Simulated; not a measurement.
A structure of SnSe relaxed with PBEsol (plane waves to 420 eV, PAW, scalar-relativistic); single points at other levels follow on the same geometry (PAW; HSE06 at 420 eV on a 6×6×6 k-mesh; no spin-orbit coupling). Space group Fm-3m (No. 225).

Space group Fm-3m (No. 225); a = b = c = 5.949 Å, α = β = γ = 90.00°

| atom | site | symmetry | x | y | z |
|---|---|---|---|---|---|
| Se | 4a | m-3m | 0.0000 | 0.0000 | 0.0000 |
| Sn | 4b | m-3m | 0.5000 | 0.5000 | 0.5000 |
(The calculation used a cell of 2 atoms; values per cell refer to that cell.)

```
level   gap (eV)    kind           conduction minimum
------  --------  ------  ---------------------------
PBEsol      0.17  direct  11 % of the way from L to W
HSE06       0.06       –    k = (0.5, 0.4722, 0.5278)
```

HSE06 gaps come from a coarse mesh plus a few chosen points, so they may be too large. No spin polarisation in the result.

The run could not lose the symmetry of its start; a randomly shaken copy of 4 atoms returns to this structure.

All atoms sit on sites fixed by symmetry, so only the cell could relax.

The first start was generated by placing the elements on the sites of a structure type. A measured structure of SnSe has the same space group, Fm-3m (No. 225); the sites were not compared with it. Another known form has space group No. 62.
